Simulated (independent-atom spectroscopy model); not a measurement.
X-ray reflectivity of Co / Al₂O₃

Model calculation of the specular X-ray reflectivity by Parratt recursion with Névot-Croce roughness and Henke factors; no beam divergence or background; θ is the grazing angle of incidence, not 2θ. Photon energy 8047.8 eV; layers from the top.

| layer | density (g/cm³) | thickness (nm) | roughness of its top (nm) |
| --- | --- | --- | --- |
| Co | 7.6 | 8.69 | 0.58 |
| Al₂O₃ | 3.95 | substrate | 0.88 |

(θ (°), log₁₀ R): (0.100, -0.04), (0.150, -0.06), (0.200, -0.08), (0.250, -0.12), (0.300, -0.27), (0.350, -0.45), (0.400, -0.67), (0.450, -0.96), (0.500, -1.31), (0.550, -1.74), (0.600, -2.20), (0.650, -2.47), (0.700, -2.46), (0.750, -2.43), (0.800, -2.46), (0.850, -2.55), (0.900, -2.72), (0.950, -2.94), (1.000, -3.20), (1.050, -3.46), (1.100, -3.62), (1.150, -3.66), (1.200, -3.64), (1.250, -3.65), (1.300, -3.71), (1.350, -3.81), (1.400, -3.96), (1.450, -4.14), (1.500, -4.32), (1.550, -4.49), (1.600, -4.59), (1.650, -4.65), (1.700, -4.68), (1.750, -4.73), (1.800, -4.81), (1.850, -4.92), (1.900, -5.04), (1.950, -5.19), (2.000, -5.33), (2.050, -5.45), (2.100, -5.55), (2.150, -5.64), (2.200, -5.72), (2.250, -5.80), (2.300, -5.89), (2.350, -6.00), (2.400, -6.12), (2.450, -6.24), (2.500, -6.37), (2.550, -6.48)

The reflectivity stays below one half from 0.35° on. Away from its ends the grid shows 1 minimum deeper than 0.02 in log₁₀ R, and log₁₀ R is -6.5 at 2.55°.
